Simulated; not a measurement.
## Profile along the Al–N line in high-pressure AlN (rock salt)

AlN (rock salt, the high-pressure phase, here relaxed to zero pressure), conventional cell a = 4.071 Å, b = 4.071 Å, c = 4.071 Å, α = 90.00°, β = 90.00°, γ = 90.00°. The calculation uses the primitive cell of 2 atoms, to which meshes and values per cell refer.

Fields along a shortest Al–N line of a {100} plane (2.04 Å), from Al to N, interpolated on the slice's grid (step about 0.1 Å). All values below come from PBE (plane waves to 420 eV, PAW, scalar-relativistic). k mesh 14×14×14. These are valence fields of a PAW run, semicore shells included where kept as valence: close to a nucleus they are smooth pseudo fields. Rock-salt AlN forms under high pressure; at ambient conditions the stable phase is wurtzite (space group No. 186). AlN was relaxed with its symmetry unable to fall. The relaxation of AlN began in Pnma and ended in Fm-3m (rock salt).

```tsv
distance from Al (Å)	valence electron density (e/Å³)	electron localisation function
0.00	0.05	x
0.20	0.06	x
0.41	0.08	0.01
0.61	0.16	0.15
0.82	0.31	0.64
1.02	0.51	0.80
1.22	0.88	0.84
1.43	1.66	0.83
1.63	2.96	0.64
1.84	3.63	x
2.04	3.54	x
```

x: too close to a nucleus for the ELF to mean much.

Density on the Al–N line (2.04 Å) at its midpoint: 0.51 e/Å³. ELF at that point: 0.80. ELF maximum in the middle third of the Al–N line: 0.84, 1.3 Å from Al.
